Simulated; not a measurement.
**Polymorphs of ScGaSe**

These are results of an electronic-structure code, DFT PBE, scalar-relativistic, plane waves, PAW, not measurements. All cells share a 420 eV cutoff and Γ-centred k meshes spaced at most about 0.3 Å⁻¹ (about 0.25 or finer for metals, 2π included). No spin polarisation.

Formation energies are uncorrected and refer to the elements' standard structures at the same level.

These are static total energies at zero pressure. The comparison covers the computed candidates alone. The reference form of Se is held partly by dispersion forces, which this level lacks.

Invented guesses were relaxed alike, and ends that match in structure were merged. ΔE counts from the first row. Coordination counts Se atoms around Ga and Sc (those within 1.25 times the shortest such distance or 1.15 times the sum of covalent radii, 1.27 where that leaves under three; a plus sign parts nearer from farther groups; the shortest distance is added where it exceeds 1.18 times the sum of covalent radii). The ends were matched against large subsets of the Crystallography Open Database and the Materials Project, so a missing match doesn't prove that a structure is unreported.

```tsv
#	reached from	type and space group	atoms	Å³/atom	coordination	ΔE (meV/atom)	gap on mesh (eV)	in databases
1	NdCuSi type (P6_3/mmc)	P6_3/mmc (No. 194)	6	19.8	Sc 5, Ga 6 from 3.2 Å	0	0.00	no match
2	TbCoSi type (P4/nmm)	P4/nmm (No. 129)	6	26.6	Sc 4, Ga 4+4 from 3.7 Å	121	0.00	no match
3	CaGaSi type (P-6m2)	P-6m2 (No. 187)	3	20.5	Sc 6, Ga 3	271	0.00	no match
4	random cell	P4/mmm (No. 123)	3	28.1	Sc 2, Ga 8 from 3.8 Å	353	0.00	no match
5	LaAsPd type (P6_3/mmc)	P6_3/mmc (No. 194)	6	20.8	Sc 6, Ga 3	376	0.00	no match
6	random cell	P4/mmm (No. 123)	3	25.9	Sc 2, Ga 4	528	0.00	no match
```

The lowest: Space group P6_3/mmc (No. 194), hexagonal, a = 5.049 Å, c = 5.386 Å. Around Sc lie 2 Se at 2.69 Å, 3 Se at 2.92 Å and 6 Ga at 3.21 Å; Ga is surrounded by 2 Ga at 2.69 Å, 6 Sc at 3.21 Å and 6 Se at 3.21 Å; Se is surrounded by 2 Sc at 2.69 Å, 3 Sc at 2.92 Å and 6 Ga at 3.21 Å. Its energy over the elements is −0.74 eV/atom. It lies below the elements, which doesn't yet make it stable against other compounds or structures. An observed structure of this formula, if there is one, may be missing.

```cif
data_structure
_symmetry_space_group_name_H-M 'P6_3/mmc'
_symmetry_Int_Tables_number 194
_cell_length_a 5.0490
_cell_length_b 5.0490
_cell_length_c 5.3858
_cell_angle_alpha 90.000
_cell_angle_beta 90.000
_cell_angle_gamma 120.000
_cell_volume 118.90
loop_
_atom_site_label
_atom_site_type_symbol
_atom_site_symmetry_multiplicity
_atom_site_Wyckoff_symbol
_atom_site_fract_x
_atom_site_fract_y
_atom_site_fract_z
_atom_site_occupancy
Sc1 Sc 2 d 0.66667 0.33333 0.25000 1
Ga1 Ga 2 a 0.00000 0.00000 0.50000 1
Se1 Se 2 c 0.33333 0.66667 0.25000 1
```

The second: Space group P4/nmm (No. 129), tetragonal, a = 5.285 Å, c = 5.725 Å. Sc is surrounded by 4 Se at 2.65 Å and 2 Ga at 2.83–2.90 Å; around Ga lie 2 Sc at 2.83–2.90 Å; Se is surrounded by 4 Sc at 2.65 Å. Counting Se atoms around Ga and Sc, the first has Sc 5, Ga 6 from 3.2 Å and the second has Sc 4, Ga 4+4 from 3.7 Å. Cells relaxed within their symmetry can be saddle points. Some candidate types were left out of the draw beforehand, so a known form may be missing.
